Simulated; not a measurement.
**MoN₄Si₂ as a free-standing sheet: computed properties**

MoN4Si2:
```
CELL_PARAMETERS angstrom
      2.90947     0.00000     0.00000
     -1.45473     2.51967     0.00000
      0.00000     0.00000    40.00000
ATOMIC_POSITIONS crystal
  N  0.33333 0.66667 0.41245
  Si 0.66667 0.33333 0.42515
  N  0.66667 0.33333 0.46885
  Mo 0.00000 0.00000 0.50000
  N  0.66667 0.33333 0.53115
  Si 0.66667 0.33333 0.57485
  N  0.33333 0.66667 0.58755
```
Free-standing layer in the xy plane with vacuum along z and no interaction between images.

Method: PBE (plane waves, PAW). Lattice and atoms are relaxed at this level; other levels are named.

**Structure**

| Quantity | Value |
|---|---|
| In-plane lattice | a = 2.909 Å |
| Distance between the outermost nuclei | 7.00 Å |

**Electronic structure**

| Item | Result |
|---|---|
| Band gap | 1.73 eV (indirect) |
| Valence-band maximum | at Γ |
| Conduction-band minimum | at K |
| Ionisation potential (Kohn–Sham) | 5.35 eV |
| Electron affinity (Kohn–Sham) | 3.62 eV |
| Electron effective mass, in the valley at K | 0.42 mₑ |
| Hole effective mass, in the valley at Γ | 1.7 mₑ |
| Electron effective mass with spin–orbit coupling, in the valley at K | band 1: 0.40 mₑ; band 2: 0.44 mₑ |
| Hole effective mass with spin–orbit coupling, in the valley at Γ | 1.7 mₑ |
| Gap with spin–orbit coupling | 1.73 eV |

Space group P-6m2 (MA2Z4 (prismatic core, outer Z over the empty site)-type). The layer was typed in or built on a layer type; whether it exists free-standing was not checked. The PBE relaxation kept the symmetry of its start; whether a distortion lowers the energy is not shown. No spin polarisation was allowed. Spin–orbit coupling is left out wherever it is not named.

Potentials: the earlier of the program's two PAW sets.
